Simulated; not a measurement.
Data:

GaAs:
Space group Pa-3 (No. 205); a = b = c = 6.927 Å, α = β = γ = 90.00°

```json
[
 {"atom": "Ga", "site": "8c", "symmetry": ".3.", "x": "0.3421", "y": "0.3421", "z": "0.3421"},
 {"atom": "As", "site": "8c", "symmetry": ".3.", "x": "0.1400", "y": "0.1400", "z": "0.1400"}
]
```

This is the PBEsol-relaxed structure.

Q: All from the unnamed program at the PBEsol level (PAW), unless another level is named. Give the Debye temperature from the elastic constants.

A: 331 K.

Q: What about the elastic constants (relaxed ions, GPa)?

A: C11 = 123, C12 = 39.0, C44 = 45.3.

The workflow started from a Materials Project entry (that database holds measured and hypothetical structures alike); the Crystallography Open Database copy checked does not list it. It is not the phase usual at ambient conditions (space group No. 216). The cell was relaxed with PBEsol under the symmetry of its start; its stability against distortions is not shown here. As this level gives no gap, shear constants depend on the k-mesh and smearing (Fermi–Dirac, 0.1 eV here).

Potentials: the earlier of the program's two PAW sets. The files were generated under PBE; for other functionals the program regenerates the frozen cores, and for LDA and PBEsol the local potential too.
